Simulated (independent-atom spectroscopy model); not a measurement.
# Ho₂In: calculated X-ray and electron spectroscopy data

Density 9.048 g/cm³ (from a cell in the Crystallography Open Database); formula mass 445 g/mol; mass fractions Ho 74.2 %, In 25.8 %.

**Photoelectron survey.** Simulated survey. Each area is atoms × Dirac-Hartree-Slater cross section × dipole angular factor (unpolarised light) × TPP-2M mean free path, with flat transmission and tabulated elemental binding energies, so there are no chemical shifts. The TPP-2M gap parameter is set to 0, which shortens the paths if the solid is an insulator. Listed are full shells bound by more than 14 eV, with kinetic energy above 150 eV and area above 1 % of the strongest (a doublet is listed only if both partners pass the cuts on binding and kinetic energy, and then whole if its stronger partner passes 1 %); Auger lines and the 2s levels of N, O and F are left out, and shallow levels are bands in real solids.

Conditions: photon energy 1486.7 eV, 45° between source and analyser.

Peaks as binding energy (eV) (assignment, relative intensity): 16.9 (In 4d5/2, 6.1), 17.7 (In 4d3/2, 4.2), 24.1 (Ho 5p3/2, 4.8), 30.8 (Ho 5p1/2, 2.3), 49.3 (Ho 5s, 2.4), 73.5 (In 4p, 10.1), 122.9 (In 4s, 2.9), 160.0 (Ho 4d, 100.0), 308.2 (Ho 4p3/2, 31.5), 343.5 (Ho 4p1/2, 13.7), 432.4 (Ho 4s, 10.5), 443.9 (In 3d5/2, 46.3), 451.4 (In 3d3/2, 31.8), 665.3 (In 3p3/2, 25.4), 703.2 (In 3p1/2, 12.1), 827.2 (In 3s, 7.3).

**X-ray optical constants.** Computed refractive index n = 1 − δ + iβ (Henke tables, independent atoms, no near-edge structure). The attenuation length counts photoabsorption alone, and no critical angle is given where β exceeds 0.3 δ.

| hν (eV) | δ | β | attenuation length (μm) | critical angle (°) |
| --- | --- | --- | --- | --- |
| 84.8 | 4.357e-02 | 5.145e-02 | 0.0226 | – |
| 143 | 1.619e-02 | 7.887e-03 | 0.0875 | – |
| 183.3 | 1.421e-02 | 1.109e-02 | 0.0485 | – |
| 392.4 | 3.813e-03 | 2.230e-03 | 0.113 | – |
| 6403.8 | 3.521e-05 | 3.857e-06 | 3.99 | 0.481 |
| 6790 | 3.112e-05 | 3.126e-06 | 4.65 | 0.452 |
| 9251.7 | 1.653e-05 | 2.769e-06 | 3.85 | 0.329 |
| 22162.9 | 3.121e-06 | 1.288e-07 | 34.6 | 0.143 |

The total electron density is 2.24 per Å³.

**Electron mean free paths.** Computed with TPP-2M (inelastic) and free-atom Dirac partial waves (elastic, transport); the effective attenuation length for overlayers is L = λ(1 − 0.738 ω) with albedo ω = λ/(λ + λ_tr). The TPP-2M gap parameter is set to 0, which shortens the paths if the solid is an insulator. Both formulas are extrapolated above 2 keV.

TPP-2M valence count per formula unit: 21; free-electron plasmon energy 18.8 eV.

| energy (eV) | inelastic λ (nm) | elastic (nm) | transport (nm) | albedo | attenuation length (nm) |
| --- | --- | --- | --- | --- | --- |
| 200 | 0.663 | 0.430 | 2.00 | 0.249 | 0.541 |
| 300 | 0.832 | 0.526 | 2.04 | 0.290 | 0.654 |
| 356 | 0.925 | 0.572 | 2.18 | 0.298 | 0.722 |
| 1000 | 1.90 | 0.949 | 4.31 | 0.306 | 1.47 |
| 1400 | 2.45 | 1.13 | 6.15 | 0.285 | 1.94 |
| 1460 | 2.53 | 1.15 | 6.43 | 0.282 | 2.00 |
| 5000 | 6.79 | 2.24 | 30.9 | 0.180 | 5.88 |
| 8000 | 10.0 | 2.94 | 60.7 | 0.142 | 8.98 |
